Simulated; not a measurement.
Given:

GdScO3:
```
CELL_PARAMETERS angstrom
      3.97913     0.00000     0.00000
      0.00000     3.97913     0.00000
      0.00000     0.00000     3.97913
ATOMIC_POSITIONS crystal
  Gd 0.00000 0.00000 0.00000
  Sc 0.50000 0.50000 0.50000
  O  0.00000 0.50000 0.50000
  O  0.50000 0.50000 0.00000
  O  0.50000 0.00000 0.50000
```
The run is spin-polarised; directions of the spins, atom by atom: ↑ 0 0 0 0.

This is the PBEsol-relaxed structure.

### Question
All from the unnamed program at the PBEsol level (PAW), unless another level is named. Estimate the hole effective mass, band 1 of 3 at the edge.

### Answer
2.5 along [100], 2.5 along [110], 0.90 along [111] (mₑ).

### Question
Next, the conduction-band minimum?

### Answer
at X (3 equivalent valleys).

### Question
What about the valence-band maximum?

### Answer
at Γ.

Space group Pm-3m (cubic perovskite). The cell is a constructed one: a structure type filled with these elements; neither database checked (COD, Materials Project) lists it. COD files the formula under space group No. 62. Its standing as an ambient phase is unchecked. The cell was relaxed with PBEsol under the symmetry of its start. At this level the phase is dynamically unstable (imaginary phonons). Magnetic state: ferromagnetic, chosen from 3 collinear starts compared on coarse meshes (ties went to the first, and starts can fall back to one state), not a proven ground state. Caveat: open 4f shells can settle in a state that is not the lowest. No Hubbard U is applied. Spin–orbit coupling is left out wherever it is not named.

Potentials: the earlier of the program's two PAW sets. The files were generated under PBE; for other functionals the program regenerates the frozen cores, and for LDA and PBEsol the local potential too.

Edges and masses are those of Kohn–Sham bands, whose gap is no quasiparticle gap.
